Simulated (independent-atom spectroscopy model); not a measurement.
**X-ray reflectivity of CoSi₂ / SiO₂ / GaAs**

Calculated: specular X-ray reflectivity by Parratt recursion with Névot-Croce roughness and Henke factors; no beam divergence or background; θ is the grazing angle of incidence, not 2θ. Photon energy 17479.3 eV; layers from the top.

```csv
layer,density (g/cm³),thickness (nm),roughness of its top (nm)
CoSi₂,4.54,3.09,0.54
SiO₂,1.9,8.74,0.47
GaAs,5.32,substrate,0.3
```

(θ (°), log₁₀ R): (0.090, -0.02), (0.130, -0.22), (0.170, -0.79), (0.210, -1.24), (0.250, -2.11), (0.290, -2.44), (0.330, -2.12), (0.370, -2.24), (0.410, -2.75), (0.450, -3.77), (0.490, -3.41), (0.530, -3.27), (0.570, -3.60), (0.610, -4.55), (0.650, -4.52), (0.690, -4.24), (0.730, -4.66), (0.770, -5.57), (0.810, -4.55), (0.850, -4.36), (0.890, -4.62), (0.930, -5.62), (0.970, -5.50), (1.010, -4.90), (1.050, -4.91), (1.090, -5.32), (1.130, -6.40), (1.170, -5.96), (1.210, -5.66), (1.250, -5.78), (1.290, -6.05), (1.330, -6.13), (1.370, -6.19), (1.410, -6.45), (1.450, -6.63), (1.490, -6.44), (1.530, -6.37), (1.570, -6.56), (1.610, -6.96), (1.650, -7.11), (1.690, -6.92), (1.730, -6.90), (1.770, -7.07), (1.810, -7.31), (1.850, -7.43), (1.890, -7.45), (1.930, -7.50), (1.970, -7.58), (2.010, -7.68), (2.050, -7.80), (2.090, -7.94), (2.130, -8.04), (2.170, -8.09), (2.210, -8.15), (2.250, -8.26), (2.290, -8.40), (2.330, -8.52), (2.370, -8.60), (2.410, -8.67), (2.450, -8.77)

The reflectivity stays below one half from 0.17° on. Away from its ends the grid shows 8 minima deeper than 0.02 in log₁₀ R, and log₁₀ R is -8.8 at 2.45°.
